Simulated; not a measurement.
The relaxed structure here is a generated cell of Si2Ni: the first start was made by placing the elements on the sites of a structure type, and the end was not matched to a known phase here, so it may be hypothetical. Known forms of Si2Ni include space group No. 225.

One stationary structure of Si2Ni. Computed with PBE (plane waves to 420 eV, PAW, scalar-relativistic).

```xyz
12
Lattice="0.0000 4.3534 4.3534 4.3534 0.0000 4.3534 4.3534 4.3534 0.0000" Properties=species:S:1:pos:R:3 pbc="T T T"
Ni     5.4418     5.4418     5.4418
Ni     5.4418     3.2651     3.2651
Ni     3.2651     5.4418     3.2651
Ni     3.2651     3.2651     5.4418
Si     7.8193     7.8193     7.8193
Si     7.8193     5.2410     5.2410
Si     5.2410     7.8193     5.2410
Si     5.2410     5.2410     7.8193
Si     3.0643     3.0643     3.0643
Si     3.0643     5.6426     5.6426
Si     5.6426     3.0643     5.6426
Si     5.6426     5.6426     3.0643
```

Question: Find the space group and the Wyckoff positions (tolerance 0.01 Å).

Answer: Space group Fd-3m, origin choice 1 (No. 227); a = b = c = 8.707 Å, α = β = γ = 90.00°

```csv
atom,site,symmetry,x,y,z
Ni,16c,.-3m,0.1250,0.1250,0.1250
Si,32e,.3m,0.3981,0.3981,0.3981
```

This is the AFLOW prototype AB2_cF48_227_c_e (as in Ti2C).

Question: Give the shortest distances between elements (the closest pairs, up to four, under 3.6 Å).

Answer: Ni–Si 2.39 Å; Si–Si 2.51 Å; Ni–Ni 3.08 Å.

- Volume per atom: 13.75 Å³
- Band gap: no gap (metallic)
- Density of states at the Fermi level: about 0.56 states/eV/atom (0.05 eV Fermi–Dirac broadening, 8×8×8 k-mesh)
- Magnetic moment: zero (the starting moments vanished)

No spin polarisation in the result: the starting moments vanished. A magnetic state may lie lower.

The run could not lose the symmetry of its start: the end is stationary, and may be a saddle point rather than a minimum.
